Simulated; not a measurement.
Input:

Input:
```yaml
crystal:
  lattice:
    - [0.0, 3.8255423131, 3.8255423131]
    - [3.8255423131, 0.0, 3.8255423131]
    - [3.8255423131, 3.8255423131, 0.0]
  atoms:
    - { symbol: Ca, position: [0.0, 0.0, 0.0] }
    - { symbol: Ca, position: [0.25, 0.25, 0.25] }
    - { symbol: Pt, position: [0.125, 0.625, 0.625] }
    - { symbol: Pt, position: [0.625, 0.625, 0.125] }
    - { symbol: Pt, position: [0.625, 0.125, 0.625] }
    - { symbol: Pt, position: [0.625, 0.625, 0.625] }
kpoints:
  mp_grid: { grid: [9, 9, 9] }
hamiltonian:
  xc: r2scan
  pseudopotentials: { kind: paw }
scf:
  occupations: { method: gaussian, width: 0.1 }
relax:
  f_tol: 0.01
  max_steps: 60
  cell: { stress_tol: 0.015 }
output: { eigenvalues: true }
```

Output (shortened):

```
Pseudopotential: Ca, paw, valence charge 10
Pseudopotential: Pt, paw, valence charge 18
Functional definition: r2SCAN
Crystal: 6 atoms, lattice volume = 111.972 Å³
Basis set: ecut = 500 eV, 2741 PW (Γ), exchange–correlation on 160×160×160 points (64 copies of the dense FFT grid, shifted against one another)
Bands: 56, of which v1, the nominal top of the filled ones, is band 46 counted from 1 (45 counted from 0)
Symmetry: 48 space group operations
Space group: Fd-3m (ITA 227), of the structure as read, at distance tolerance 4.8e-5 Å
k-points: 35 of 729
SCF iter   1: F=—  HF=-53796.592230 eV  |F-HF|=—  |Δ(HF+E_count)|=         —  Δρ=1.60e-2  dr2=4.82e-1  dr2_τ=8.70e-2  ethr=1.77e-3  ⟨swp⟩=7.3  Hψ=8045  notcnv=0  defer=16
preconditioner: auto → Kerker (q_TF=auto, 2.640 Å⁻¹)
SCF iter   2: F=—  HF=-53796.662545 eV  |F-HF|=—  |Δ(HF+E_count)|=   7.03e-2  Δρ=5.38e-3  dr2=6.76e-2  dr2_τ=9.90e-3  ethr=5.24e-4  ⟨swp⟩=2.9  Hψ=3224  notcnv=0  defer=101
SCF iter   3: F=—  HF=-53796.657758 eV  |F-HF|=—  |Δ(HF+E_count)|=   4.79e-3  Δρ=2.43e-3  dr2=1.44e-2  dr2_τ=2.53e-4  ethr=7.35e-5  ⟨swp⟩=2.0  Hψ=2348  notcnv=0  defer=101
SCF iter   4: F=—  HF=-53796.655413 eV  |F-HF|=—  |Δ(HF+E_count)|=   2.35e-3  Δρ=8.68e-4  dr2=8.33e-4  dr2_τ=4.58e-5  ethr=1.56e-5  ⟨swp⟩=2.1  Hψ=2561  notcnv=0  defer=101
SCF iter   5: F=—  HF=-53796.655384 eV  |F-HF|=—  |Δ(HF+E_count)|=   2.83e-5  Δρ=3.02e-4  dr2=1.54e-4  dr2_τ=1.38e-5  ethr=9.06e-7  ⟨swp⟩=2.4  Hψ=2986  notcnv=0  defer=101
SCF iter   6: F=—  HF=-53796.655363 eV  |F-HF|=—  |Δ(HF+E_count)|=   2.11e-5  Δρ=5.39e-5  dr2=4.68e-6  dr2_τ=5.51e-7  ethr=1.68e-7  ⟨swp⟩=2.0  Hψ=2551  notcnv=0  defer=101
SCF iter   7: F=—  HF=-53796.655378 eV  |F-HF|=—  |Δ(HF+E_count)|=   1.51e-5  Δρ=1.90e-5  dr2=5.68e-7  dr2_τ=2.04e-8  ethr=5.08e-9  ⟨swp⟩=2.4  Hψ=2784  notcnv=0  defer=101
SCF iter   8: F=-53796.655378 eV  HF=-53796.655378 eV  |F-HF|=9.02e-10  |Δ(HF+E_count)|=   9.24e-8  Δρ=3.03e-6  dr2=1.32e-8  dr2_τ=1.51e-9  ethr=1.09e-10  ⟨swp⟩=9.6  Hψ=8114  notcnv=0
SCF 1 converged in 8 iterations: F = -53796.655378 eV  dr2 = 1.32e-8
relax step   1: F+E_penalty+E_count = -53796.65537830 eV  Δ(F+E_penalty+E_count) = +0.000e0 eV  max|allowed force component| = 7.324e-18 eV/Å  Δτ_max = 0.0000 Å  P = +0.024 GPa  Ω = 111.972 Å³  (8 SCF iters, dr2 threshold 1.00e-7 eV, accepted)
Crystal: 6 atoms, lattice volume = 112.016 Å³
iter 1 solved again at ethr=1.69e-8 eV; its pass at ethr=3.10e-3 eV (dr2=1.56e-5 eV) is discarded
SCF iter   1: F=—  HF=-53796.655341 eV  |F-HF|=—  |Δ(HF+E_count)|=         —  Δρ=8.46e-5  dr2=1.71e-5  dr2_τ=2.07e-5  ethr=1.69e-8  ⟨swp⟩=2.6  Hψ=7381  notcnv=0
preconditioner: auto → Kerker (q_TF=auto, 2.640 Å⁻¹)
SCF iter   2: F=—  HF=-53796.655362 eV  |F-HF|=—  |Δ(HF+E_count)|=   2.11e-5  Δρ=2.59e-5  dr2=1.58e-6  dr2_τ=5.21e-7  ethr=1.69e-8  ⟨swp⟩=2.4  Hψ=3070  notcnv=0
SCF iter   3: F=—  HF=-53796.655364 eV  |F-HF|=—  |Δ(HF+E_count)|=   2.50e-6  Δρ=1.53e-5  dr2=7.12e-7  dr2_τ=1.64e-8  ethr=1.71e-9  ⟨swp⟩=1.2  Hψ=1966  notcnv=0
SCF iter   4: F=—  HF=-53796.655364 eV  |F-HF|=—  |Δ(HF+E_count)|=   1.77e-7  Δρ=4.15e-6  dr2=1.98e-8  dr2_τ=1.41e-9  ethr=7.74e-10  ⟨swp⟩=2.0  Hψ=2663  notcnv=0
SCF iter   5: F=-53796.655364 eV  HF=-53796.655364 eV  |F-HF|=1.16e-10  |Δ(HF+E_count)|=   2.98e-9  Δρ=1.06e-6  dr2=1.36e-9  dr2_τ=1.05e-10  ethr=1.62e-12  ⟨swp⟩=2.8  Hψ=7300  notcnv=0
SCF 2 converged in 5 iterations: F = -53796.655364 eV  dr2 = 1.36e-9
relax step   2: F+E_penalty+E_count = -53796.65536424 eV  Δ(F+E_penalty+E_count) = +1.406e-5 eV  max|allowed force component| = 1.234e-17 eV/Å  Δτ_max = 0.0000 Å  P = -0.033 GPa  Ω = 112.016 Å³  energy of the carried Pulay correction = -1.284e-5 eV  (5 SCF …
Crystal: 6 atoms, lattice volume = 111.990 Å³
iter 1 solved again at ethr=5.35e-9 eV; its pass at ethr=3.10e-3 eV (dr2=4.92e-6 eV) is discarded
SCF iter   1: F=—  HF=-53796.655367 eV  |F-HF|=—  |Δ(HF+E_count)|=         —  Δρ=4.79e-5  dr2=5.39e-6  dr2_τ=6.96e-6  ethr=5.35e-9  ⟨swp⟩=2.4  Hψ=7186  notcnv=0
preconditioner: auto → Kerker (q_TF=auto, 2.640 Å⁻¹)
SCF iter   2: F=—  HF=-53796.655374 eV  |F-HF|=—  |Δ(HF+E_count)|=   7.15e-6  Δρ=1.49e-5  dr2=4.86e-7  dr2_τ=1.67e-7  ethr=5.35e-9  ⟨swp⟩=2.5  Hψ=3145  notcnv=0
SCF iter   3: F=—  HF=-53796.655374 eV  |F-HF|=—  |Δ(HF+E_count)|=   2.22e-8  Δρ=8.73e-6  dr2=2.18e-7  dr2_τ=5.29e-9  ethr=5.28e-10  ⟨swp⟩=1.2  Hψ=1969  notcnv=0
SCF iter   4: F=—  HF=-53796.655374 eV  |F-HF|=—  |Δ(HF+E_count)|=   5.34e-8  Δρ=2.22e-6  dr2=5.67e-9  dr2_τ=4.27e-10  ethr=2.37e-10  ⟨swp⟩=2.0  Hψ=2663  notcnv=0
SCF iter   5: F=—  HF=-53796.655374 eV  |F-HF|=—  |Δ(HF+E_count)|=  8.59e-10  Δρ=5.67e-7  dr2=4.41e-10  dr2_τ=3.03e-11  ethr=6.16e-12  ⟨swp⟩=2.8  Hψ=3408  notcnv=0
SCF iter   6: F=—  HF=-53796.655374 eV  |F-HF|=—  |Δ(HF+E_count)|=  1.38e-10  Δρ=1.38e-7  dr2=2.85e-11  dr2_τ=5.59e-12  ethr=1.00e-12  ⟨swp⟩=2.3  Hψ=2658  notcnv=0
SCF iter   7: F=-53796.655374 eV  HF=-53796.655374 eV  |F-HF|=7.28e-12  |Δ(HF+E_count)|=    0.00e0  Δρ=5.07e-8  dr2=3.88e-12  dr2_τ=1.62e-13  ethr=1.00e-12  ⟨swp⟩=5.0  Hψ=7468  notcnv=0
SCF 3 converged in 7 iterations: F = -53796.655374 eV  dr2 = 3.88e-12
relax step   3: F+E_penalty+E_count = -53796.65537428 eV  Δ(F+E_penalty+E_count) = +4.028e-6 eV  max|allowed force component| = 3.893e-17 eV/Å  Δτ_max = 0.0000 Å  P =  0.000 GPa  Ω = 111.990 Å³  energy of the carried Pulay correction = -5.433e-6 eV  (7 SCF iters, accepted)
Crystal: 6 atoms, lattice volume = 111.990 Å³
iter 1 solved again at ethr=4.79e-6 eV; its pass at ethr=3.10e-3 eV (dr2=4.40e-3 eV) is discarded
SCF iter   1: F=—  HF=-53796.655373 eV  |F-HF|=—  |Δ(HF+E_count)|=         —  Δρ=6.56e-6  dr2=5.63e-9  dr2_τ=8.02e-9  ethr=4.79e-6  ⟨swp⟩=2.2  Hψ=11278  notcnv=0
preconditioner: auto → Kerker (q_TF=auto, 2.640 Å⁻¹)
SCF iter   2: F=—  HF=-53796.655382 eV  |F-HF|=—  |Δ(HF+E_count)|=   8.71e-6  Δρ=3.28e-6  dr2=1.46e-9  dr2_τ=6.01e-9  ethr=6.12e-12  ⟨swp⟩=4.0  Hψ=5858  notcnv=0
SCF iter   3: F=—  HF=-53796.655382 eV  |F-HF|=—  |Δ(HF+E_count)|=  3.64e-10  Δρ=2.27e-6  dr2=6.85e-10  dr2_τ=1.04e-9  ethr=1.59e-12  ⟨swp⟩=1.0  Hψ=1960  notcnv=0
SCF iter   4: F=—  HF=-53796.655382 eV  |F-HF|=—  |Δ(HF+E_count)|=  1.89e-10  Δρ=6.95e-7  dr2=7.15e-11  dr2_τ=9.19e-11  ethr=1.00e-12  ⟨swp⟩=1.0  Hψ=1960  notcnv=0
SCF iter   5: F=—  HF=-53796.655382 eV  |F-HF|=—  |Δ(HF+E_count)|=  1.46e-11  Δρ=5.86e-7  dr2=4.51e-11  dr2_τ=6.67e-11  ethr=1.00e-12  ⟨swp⟩=1.0  Hψ=1960  notcnv=0
SCF iter   6: F=—  HF=-53796.655382 eV  |F-HF|=—  |Δ(HF+E_count)|=  1.46e-11  Δρ=3.57e-7  dr2=1.68e-11  dr2_τ=2.50e-11  ethr=1.00e-12  ⟨swp⟩=1.0  Hψ=1960  notcnv=0
SCF iter   7: F=-53796.655382 eV  HF=-53796.655382 eV  |F-HF|=7.28e-12  |Δ(HF+E_count)|=  7.28e-12  Δρ=1.68e-7  dr2=3.71e-12  dr2_τ=5.38e-12  ethr=1.00e-12  ⟨swp⟩=3.1  Hψ=7368  notcnv=0
SCF 4 converged in 7 iterations: F = -53796.655382 eV  dr2 = 3.71e-12
relax step   4: F+E_penalty+E_count = -53796.65538194 eV  Δ(F+E_penalty+E_count) = -7.666e-6 eV  max|allowed force component| = 4.279e-17 eV/Å  Δτ_max = 0.0000 Å  P =  0.000 GPa  Ω = 111.990 Å³  stress off target by 3.88e-5 GPa  SCF on the basis re-selected …
basis re-selected at this cell: Δ(F+E_penalty+E_count) = -7.666e-6 eV, ΔP = +0.000 GPa vs the last step
the relaxation is at rest under the 48 symmetry operations that the run kept from its start: a minimum is not shown …
SCF converged after 7 iterations
Stability not checked: this state was not tested for a lower state beside it, because too few of the mixer's solves of this state at the end of the SCF gave a …
Free energy (F): -53796.655382 eV
Harris-Foulkes:  -53796.655382 eV  (|F-HF|=7.28e-12)
Internal energy: -53796.635314 eV  (E = F + TS)
E sigma→0 (E₀):  -53796.645348 eV
Entropy (-TS):   -0.020068 eV (-3.345 meV/atom)
Fermi energy:    16.549682 eV
--- Per-component energies (eV) ---
  E_band       = -1182.493063
  E_kinetic    = 3115.214370
  E_local      = -9561.487855  (includes V_loc(G=0)·N_el)
  E_nonlocal   = 931.308459
  E_hartree    = 3642.123987
  E_xc         = -1278.820695
  E_vxc        = -1746.940579  (∫ρ·V_xc dr)
  E_paw        = -39647.698934  (= ΣΔE_a)
  E_vpaw       = -1316.324524  (= ΣTr[D̂ρ^β])
  E_aug_tail   = 0.000659  (compensation charges beyond the density's cutoff)
  E_vtau       = 111.488370  (kinetic-family band-sum trace: ∫τ·v_τ [+ j·A + Jᵃ·Aᵃ] dr)
  E_ewald      = -10995.907997
  E_core_change = -1.367308  (= ΣΔE_core)
  E_smearing   = -0.020068  (= −TS)
  E_closure    = 0.000000  (closes the sum)
  Σ components = -53796.655382   (vs F -53796.655382, Δ=0.00e0)
  [band-id]    e_kinetic+e_local+e_nonlocal+2·e_hartree+e_vxc+e_vpaw+e_augmentation_tail+e_vtau = -1182.493125   (vs E_band -1182.493063, Δ=-6.22e-5)
--- Forces (eV/Å), atoms counted from 1 ---
  atom   1  Ca     0.00000000     0.00000000     0.00000000
  atom   2  Ca     0.00000000     0.00000000     0.00000000
  atom   3  Pt     0.00000000     0.00000000     0.00000000
  atom   4  Pt     0.00000000     0.00000000     0.00000000
  atom   5  Pt     0.00000000     0.00000000     0.00000000
  atom   6  Pt     0.00000000     0.00000000     0.00000000
  max |Σ_I F_I| component: 6.94e-18 eV/Å
--- Stress (GPa, compression-positive) ---
       -0.000039       0.000000       0.000000
        0.000000      -0.000039       0.000000
        0.000000       0.000000      -0.000039
  P = ⅓ Tr σ =  0.0000 GPa ( 0.000 kbar)
--- Band table (eV; the first three rows and the last of 35) ---
  k-point 0: bands = ["-83.9075", "-83.8710", "-83.8710", "-83.8710", "-37.9842", "-37.6481", "-37.6481", "-37.6481", "-37.5206", "-37.5206", "-37.3484", "-37.3484", "-37.3484", "-37.3275", "-37.3275", "-37.3275", "-26.1964", "-26.1235", "-6.4366", "-6.4366", …
  k-point 1: bands = ["-83.9067", "-83.8718", "-83.8710", "-83.8710", "-37.9737", "-37.6468", "-37.6435", "-37.6435", "-37.5182", "-37.5182", "-37.3611", "-37.3511", "-37.3511", "-37.3321", "-37.3321", "-37.3275", "-26.1946", "-26.1252", "-6.4387", "-6.4387", …
  k-point 2: bands = ["-83.9044", "-83.8741", "-83.8710", "-83.8710", "-37.9451", "-37.6426", "-37.6318", "-37.6318", "-37.5098", "-37.5098", "-37.3960", "-37.3655", "-37.3655", "-37.3385", "-37.3385", "-37.3275", "-26.1898", "-26.1298", "-6.4438", "-6.4438", …
  k-point 34: bands = ["-83.8917", "-83.8869", "-83.8710", "-83.8710", "-37.7898", "-37.7319", "-37.5618", "-37.5589", "-37.4970", "-37.4813", "-37.4547", "-37.4387", "-37.3991", "-37.3719", "-37.3658", "-37.3609", "-26.1641", "-26.1547", "-6.4852", …
--- Relaxed structure (3 steps of the walk, 2 accepted, 1 SCFs on fresh bases) ---
  F+E_penalty+E_count = -53796.65538194 eV   max|allowed force component| = 4.279e-17 eV/Å   (the final SCF, on the basis selected at the relaxed cell)
  cell:  # Å, volume = 111.9904 Å³
    - [0.0, 3.82575296043395, 3.82575296043395]
    - [3.82575296043395, 0.0, 3.82575296043395]
    - [3.82575296043395, 3.82575296043395, 0.0]
  atoms:
    - { symbol: Ca, position: [0.0, 0.0, 0.0] }
    - { symbol: Ca, position: [0.25, 0.25, 0.25] }
    - { symbol: Pt, position: [0.125, 0.625, 0.625] }
    - { symbol: Pt, position: [0.625, 0.625, 0.125] }
    - { symbol: Pt, position: [0.625, 0.125, 0.625] }
    - { symbol: Pt, position: [0.625, 0.625, 0.625] }
```

Cost: around 80 core-seconds (rough) on shared cores.

The workflow started from a Materials Project entry (that database holds measured and hypothetical structures alike); the Crystallography Open Database copy checked does not list it. Whether it is the stable phase at ambient conditions was not checked. Symmetry was held in the r²SCAN relaxation; its stability against distortions is not shown here. No spin polarisation was allowed. Scalar-relativistic: spin–orbit coupling is off unless named, which matters more the heavier the elements.

Potentials: the later of the program's two PAW sets.

The program is a plane-wave DFT code.
